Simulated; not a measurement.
**Be₅Au, a known structure type with other elements, at an estimated volume**

```xyz
6
Lattice="0.0093 3.0663 3.0385 2.9377 0.0116 3.0362 2.9179 3.0442 0.0314" Properties=species:S:1:pos:R:3 pbc="T T T"
Be    3.7376    3.7098    3.8812
Be    3.5903    2.3406    2.2828
Be    2.2415    2.2819    3.8369
Be    2.1908    3.8772    2.2807
Au    2.9108    0.0473    3.0175
Be    1.4692    1.4479    1.4801
```

Single point with PBEsol, no spin polarisation. Cutoff 420 eV, PAW datasets, 5×5×5 (shifted by 0, 0.5, 0.5 steps) k mesh, fermi-dirac filling (width 0.1 eV).

**Forces.** The largest is on Be1: 1.29 eV/Å, components (-0.87, 0.73, -0.60). It makes 139° with the line to a nearest neighbour, Be4 at 2.01 Å, pointing away from it.
**Electronic structure.** It is a metal, with about 1.5 states/eV a cell as the mean within 0.25 eV of the Fermi level.
**Formation energy.** -0.07 eV an atom against the elements' usual phases (free molecules for gases, crystals otherwise, with no correction for O₂ or N₂), so it is bound against them; other compounds may still compete. Relaxing would lower it.
**Stress.** The pressure is 7.7 GPa (compression positive), so with the atoms held at these fractions the cell would first expand; the forces are large, so a full relaxation may end otherwise. The principal stresses 2.2, 5.7, 15.2 GPa differ, so its shape would change too.

Origin: a known structure type with other elements, at an estimated volume, so it need not be a known compound. Caveats: the k mesh is coarse if the cell is a metal.

The run behind this (6 atoms in its input) took 5 s of wall time on one thread (processor not recorded). The program was a development build.
